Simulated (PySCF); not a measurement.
A molecule has these computed properties:

| Quantity | Value |
|---|---|
| orbital gap (PBE/def2-TZVPD, PySCF; gas phase, geometry B3LYP-D3(BJ)/def2-TZVP) | 2.45 eV |
| mean static polarisability (PBE/def2-TZVPD, PySCF; gas phase, geometry B3LYP-D3(BJ)/def2-TZVP) | 46.4 bohr³ |
| highest occupied level (PBE0/def2-TZVPD, PySCF; gas phase, geometry B3LYP-D3(BJ)/def2-TZVP) | -7.18 eV |
| dipole moment (PBE0/def2-TZVPD, PySCF; gas phase, geometry B3LYP-D3(BJ)/def2-TZVP) | 3.90 D |
| mean static polarisability (PBE0/def2-TZVPD, PySCF; gas phase, geometry B3LYP-D3(BJ)/def2-TZVP) | 44.6 bohr³ |
| highest occupied level (PBE/def2-TZVPD, PySCF; gas phase, geometry B3LYP-D3(BJ)/def2-TZVP) | -6.08 eV |
| dipole moment (PBE/def2-TZVPD, PySCF; gas phase, geometry B3LYP-D3(BJ)/def2-TZVP) | 3.66 D |
| orbital gap (PBE0/def2-TZVPD, PySCF; gas phase, geometry B3LYP-D3(BJ)/def2-TZVP) | 4.28 eV |

Task: Which substance is it?
(A) HF2S+ (SMILES F[SH+]F)
(B) HFPb (SMILES [F][PbH])
(C) H2Pb (SMILES [PbH2])
(D) F3Ti+ (SMILES [F][Ti+]([F])[F])

Result: B, HFPb (SMILES [F][PbH]). The others differ: H2Pb (SMILES [PbH2]) has dipole moment 1.54 D (PBE/def2-TZVPD, PySCF; gas phase, geometry B3LYP-D3(BJ)/def2-TZVPD) and orbital gap 2.13 eV (PBE/def2-TZVPD, PySCF; gas phase, geometry B3LYP-D3(BJ)/def2-TZVPD); HF2S+ (SMILES F[SH+]F) has highest occupied level -16.18 eV (PBE/def2-TZVPD, PySCF; gas phase, geometry PBE0-D3(BJ)/def2-TZVP) and orbital gap 5.82 eV (PBE/def2-TZVPD, PySCF; gas phase, geometry PBE0-D3(BJ)/def2-TZVP); F3Ti+ (SMILES [F][Ti+]([F])[F]) has highest occupied level -17.16 eV (PBE/def2-TZVPD, PySCF; gas phase, geometry PBE0-D3(BJ)/def2-SVP) and orbital gap 5.22 eV (PBE/def2-TZVPD, PySCF; gas phase, geometry PBE0-D3(BJ)/def2-SVP).
